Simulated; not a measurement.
A starting guess for Ge2Mo:

```
CELL_PARAMETERS angstrom
      0.00000     4.20727     4.35150
      2.44280     0.00000     4.35150
      2.44280     4.20727     0.00000
ATOMIC_POSITIONS crystal
  Ge 0.66350 0.33650 0.66350
  Ge 0.33650 0.66350 0.33650
  Ge 0.58650 0.91350 0.58650
  Ge 0.91350 0.58650 0.91350
  Mo 0.00000 0.00000 0.00000
  Mo 0.25000 0.25000 0.25000
```

Question: What pressure and largest force component does plane-wave PAW r²SCAN find here?

Answer: 3.0 GPa and 0.13 eV/Å.

Question: Cell and atoms are relaxed under the start's symmetry. What changes?

Answer: The volume grows by 2.8 % and the energy changes by -14 meV/atom; space group Fddd. Structure at the end of this first relaxation, on a coarse k-mesh:
```
CELL_PARAMETERS angstrom
      0.00000     4.43817     4.33344
      2.39128     0.00000     4.33344
      2.39128     4.43817     0.00000
ATOMIC_POSITIONS crystal
  Ge 0.66079 0.33921 0.66079
  Ge 0.33921 0.66079 0.33921
  Ge 0.58921 0.91079 0.58921
  Ge 0.91079 0.58921 0.91079
  Mo 0.00000 0.00000 0.00000
  Mo 0.25000 0.25000 0.25000
```

A made-up cell: these elements were put on the sites of a structure type; neither database checked (COD, Materials Project) lists it. COD files the formula under space group No. 62. Whether it is the stable phase at ambient conditions was not checked. Symmetry was held in the r²SCAN relaxation; its stability against distortions is not shown here. The run is not spin-polarised.

Potentials: the later of the program's two PAW sets.
